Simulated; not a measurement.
Hf3N4:
```xyz
14
Lattice="-3.3540 3.3540 3.3540 3.3540 -3.3540 3.3540 3.3540 3.3540 -3.3540" Properties=species:S:1:pos:R:3 pbc="T T T"
Hf     2.5155     0.0000     1.6770
Hf     0.8385     0.0000     5.0310
Hf     1.6770     2.5155     0.0000
Hf     5.0310     0.8385     0.0000
Hf     0.0000     1.6770     2.5155
Hf     0.0000     5.0310     0.8385
N      0.4350     0.4350     0.4350
N     -0.4350     2.9191     0.4350
N      2.9191     0.4350    -0.4350
N      0.4350    -0.4350     2.9191
N      2.1120     2.1120     2.1120
N      1.2420     4.5961    -1.2420
N     -1.2420     1.2420     4.5961
N      4.5961    -1.2420     1.2420
```

Relaxed with r²SCAN. Independent-particle spectrum: no excitons, no local fields, no scissors shift; 0.1 eV broadening; ε₁ of the summed bands alone.

**Question.** Tabulate the dielectric function from r²SCAN (plane waves, PAW).

**Answer.** 

| E (eV) | ε₁ xx | ε₂ xx |
|---|---|---|
| 0.0 | 9.76 | 0.00 |
| 0.4 | 9.81 | 0.00 |
| 0.8 | 9.96 | 0.00 |
| 1.2 | 10.24 | 0.00 |
| 1.6 | 10.69 | 0.01 |
| 2.0 | 11.41 | 0.03 |
| 2.4 | 12.56 | 0.29 |
| 2.8 | 14.35 | 1.15 |
| 3.2 | 16.00 | 3.17 |
| 3.6 | 18.16 | 6.63 |
| 4.0 | 14.73 | 14.44 |
| 4.4 | 8.16 | 11.23 |
| 4.8 | 7.79 | 11.06 |
| 5.2 | 6.33 | 10.97 |
| 5.6 | 5.30 | 11.72 |
| 6.0 | 3.51 | 11.94 |
| 6.4 | 2.68 | 9.87 |
| 6.8 | 2.88 | 10.45 |
| 7.2 | 1.81 | 9.54 |
| 7.6 | 1.35 | 9.51 |
| 8.0 | -0.23 | 9.64 |
| 8.4 | -1.99 | 8.54 |
| 8.8 | -0.81 | 7.22 |
| 9.2 | -1.94 | 6.89 |
| 9.6 | -2.34 | 6.74 |
| 10.0 | -2.03 | 5.19 |
| 10.4 | -2.92 | 5.51 |
| 10.8 | -2.11 | 4.23 |
| 11.2 | -2.29 | 3.58 |
| 11.6 | -1.77 | 3.61 |
| 12.0 | -2.50 | 3.15 |

**Question.** From ε at 3.3 eV (xx: 16.40 + 3.79i), find n, k, the normal reflectivity and the absorption coefficient.

**Answer.** n = 4.08, k = 0.465, R = 37 %, α = 2kE/ħc = 160000 cm⁻¹.

With all bands, ε∞ without local fields is 10.0.

Space group I-43d. Symmetry was held in the r²SCAN relaxation. No spin polarisation was allowed. Spin–orbit coupling is left out wherever it is not named.

Potentials: the later of the program's two PAW sets.
